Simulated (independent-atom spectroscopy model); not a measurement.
X-ray reflectivity of V / ZrO₂ / Bi₂Se₃ / GaN

Model calculation of the specular X-ray reflectivity by Parratt recursion with Névot-Croce roughness and Henke factors; no beam divergence or background; θ is the grazing angle of incidence, not 2θ. Photon energy 6930.3 eV; layers from the top.

```csv
layer,density (g/cm³),thickness (nm),roughness of its top (nm)
V,5.87,2.09,0.51
ZrO₂,5.29,1.99,0.33
Bi₂Se₃,6.32,3.43,0.31
GaN,6.15,substrate,0.91
```

(θ (°), log₁₀ R): (0.100, -0.02), (0.150, -0.04), (0.200, -0.05), (0.250, -0.08), (0.300, -0.10), (0.350, -0.16), (0.400, -0.63), (0.450, -1.27), (0.500, -1.52), (0.550, -1.70), (0.600, -1.85), (0.650, -2.01), (0.700, -2.17), (0.750, -2.34), (0.800, -2.52), (0.850, -2.69), (0.900, -2.84), (0.950, -2.96), (1.000, -3.05), (1.050, -3.11), (1.100, -3.16), (1.150, -3.20), (1.200, -3.25), (1.250, -3.31), (1.300, -3.38), (1.350, -3.46), (1.400, -3.54), (1.450, -3.63), (1.500, -3.73), (1.550, -3.83), (1.600, -3.93), (1.650, -4.02), (1.700, -4.12), (1.750, -4.21), (1.800, -4.30), (1.850, -4.40), (1.900, -4.50), (1.950, -4.60), (2.000, -4.71), (2.050, -4.82)

The reflectivity stays below one half from 0.4° on. Away from its ends the grid shows no minima deeper than 0.02 in log₁₀ R, and log₁₀ R is -4.8 at 2.05°.
